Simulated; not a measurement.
PbS (rock salt)

```xyz
2
Lattice="0.0000 3.0045 3.0045 3.0045 0.0000 3.0045 3.0045 3.0045 0.0000" Properties=species:S:1:pos:R:3 pbc="T T T"
Pb     0.0000     0.0000     0.0000
S      3.0045     3.0045     3.0045
```

The slice is a {100} plane (indices of the conventional cell) through the point (0.500, 0.500, 0.500) (fractional), spanned by u = [100] and v = [0 1 -1] in vectors of this cell: u (4.25 Å) and v (4.25 Å, at 90° to u). It covers one period; positions are fractions (u, v).

Computed with PBE (plane waves to 420 eV, PAW, scalar-relativistic). k mesh 10×10×10. Inside the PAW spheres the values are not all-electron values, and peaks at nuclei hang on which shells count as valence. PbS was relaxed with its symmetry unable to fall. Spin-orbit coupling is left out, though Pb is heavy. The relaxation of PbS began in Pnma and ended in this group.

Around which element is the density of the highest valence band (whole band, smooth part) largest on this plane?

S. Mean over a disc round each atom, of radius 0.45 times the shortest bond: S 0.135, Pb 0.044 e/Å³.

Sketch the density of the lowest conduction band (whole band as if filled, smooth part) on this plane as a map.


```
|=+#@@%+-:...............:-+%@@#+|
|##@@@#+-.......:::.......-+#@@@#|
|@@@@%*=:.....:::::::.....:=*%@@@|
|@@@%*=-:....::::-::::....:-=*%@@|
|%%#*=-:....::-------::....:-=*#%|
|+++=-:....::--=====--::....:-=++|
|---::....::--===+===--::....::--|
|::......::--===+++===--::......:|
|.......::--===========--::......|
|......::--=---:::::---=--::.....|
|.....::--=--:.     .:--=--::....|
|....::--==-:.   .   .:-==--::...|
|...::--===-.  .:-:.  .-===--::..|
|...::-====:  .-----.  :====-::..|
|..:::-==+=:  :-:.:-:  :=+==-:::.|
|..::--=++=: .--. .--. :=++=--::.|
|..:::-==+=:  :-:.:-:  :=+==-:::.|
|...::-====:  .-----.  :====-::..|
|...::--===-.  .:-:.  .-===--::..|
|....::--==-:.   .   .:-==--::...|
|.....::--=--:.     .:--=--::....|
|......::--=---:::::---=--::.....|
|.......::--===========--::......|
|::......::--===+++===--::......:|
|---::....::--===+===--::....::--|
|+++=-:....::--=====--::....:-=++|
|%%#*=-:....::-------::....:-=*#%|
|@@@%*=-:....::::-::::....:-=*%@@|
|@@@@%*=:.....:::::::.....:=*%@@@|
|##@@@#+-.......:::.......-+#@@@#|
|=+#@@%+-:...............:-+%@@#+|
|-=#@@%+-:...............:-+%@@#=|
```
Scale: ten equal steps from 0.002 (start of ' ') to 0.130 (end of '@'), in the order ' .:-=+*#%@'. Values: density of the lowest conduction band (whole band as if filled, smooth part) in e/Å³. The map has 32 points along u (one character each, u = 0 at the left) and 32 along v (v = 0 in the bottom row).
